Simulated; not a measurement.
**Two states of Ti**

```
Ti
1.0
    -1.90909    1.90721    1.90927
     1.90820   -1.90728    1.90845
     1.91139    1.90959   -1.90934
Ti
1
Cartesian
  1.9167 1.8350 1.8324
```

Level: r2SCAN; 500 eV; 7×7×7 Γ-centred mesh; fermi-dirac occupations (width 0.1 eV); the program, fixed geometry.

State A: Ti1 down (collinear spin). State B: no moments (no spin polarisation).

**Question.** Which state is lower, and how do they differ?

**Answer.** State A is lower by 310.4 meV an atom at zero smearing; in free energy at this smearing B lies +267.7 meV an atom from A.

```
state  free energy (meV/atom)  largest moment in a small sphere (μB)  net moment (μB/cell)  gap on mesh (eV)  pressure (GPa)  largest force (eV/Å)
    A                     0.0                                   1.48                  1.83             metal           -18.3                  0.00
    B                   267.7                                   0.00                  0.00             metal           -21.9                  0.00
```

Origin: a cell with some sites substituted, so it need not be a known compound. Caveats: the k mesh is coarse if the cell is a metal; atoms or cell far from equilibrium.

Timing: of two timed runs behind this, the shorter needed 20 s of wall time and the longer 39 s, on one thread (processor not recorded). The program was a development build.
